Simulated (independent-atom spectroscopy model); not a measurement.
**X-ray optical constants of Cs₄MnSb₂Cl₁₂**

Material: Cs₄MnSb₂Cl₁₂, density 3.281 g/cm³ (from a DFT-relaxed cell). Calculated from Henke scattering factors for independent atoms, n = 1 − δ + iβ; rough below about 100 eV and near edges. The attenuation length counts photoabsorption alone, and no critical angle is given where β exceeds 0.3 δ.

```tsv
hν (eV)	δ	β	attenuation length (μm)	critical angle (°)
183.3	5.561e-03	1.159e-03	0.464	6.04
392.4	2.113e-03	1.089e-03	0.231	–
6403.8	1.420e-05	2.033e-06	7.58	0.305
7410	1.084e-05	1.256e-06	10.6	0.267
12398.4	3.914e-06	1.865e-07	42.7	0.160
17479.3	1.956e-06	5.091e-08	111	0.113
22162.9	1.210e-06	2.062e-08	216	0.0891
```

The total electron density is 0.867 per Å³.
